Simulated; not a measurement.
A distorted cell of hypothetical WSe2 (rutile):

```
WSe2
1.0
    5.80333     0.00000     0.00000
    0.00000     5.80333     0.00000
    0.00000     0.00000     3.12404
W Se
2 4
Direct
  0.50000   0.50000   0.50000
  0.00000   0.00000   0.00000
  0.78115   0.78115   0.50000
  0.28115   0.71885   0.00000
  0.71885   0.28115   0.00000
  0.21885   0.21885   0.50000
```

These are PBEsol (plane waves to 420 eV, PAW, scalar-relativistic) values and carry that method's errors. k mesh 8×8×14 (Γ-centred), Fermi-Dirac smearing 0.05 eV. The energy includes the smearing's −TS. Compression counts positive. Spin-orbit coupling is left out, though W is heavy. WSe2 is run without spin polarisation. WSe2 was placed on the rutile prototype; in this space group it isn't among the measured cells at hand, so it is a hypothetical phase, unless it forms under other conditions; the measured ambient cells at hand have space group No. 194. WSe2 was relaxed with its symmetry unable to fall.

### Question
Give the stress tensor in GPa and the pressure.

### Answer
```
   36.4      0.0      0.0
    0.0     36.4      0.0
    0.0      0.0     28.9
```
The pressure, a third of the trace, is 33.9 GPa.

### Question
It is the relaxed cell scaled evenly to V/V₀ = 0.840, atoms relaxed where free. What is its energy relative to the relaxed cell?

### Answer
299 meV/atom.

(A scan under strain: stresses follow from slopes of the energy per volume, elastic moduli from its curvatures.)
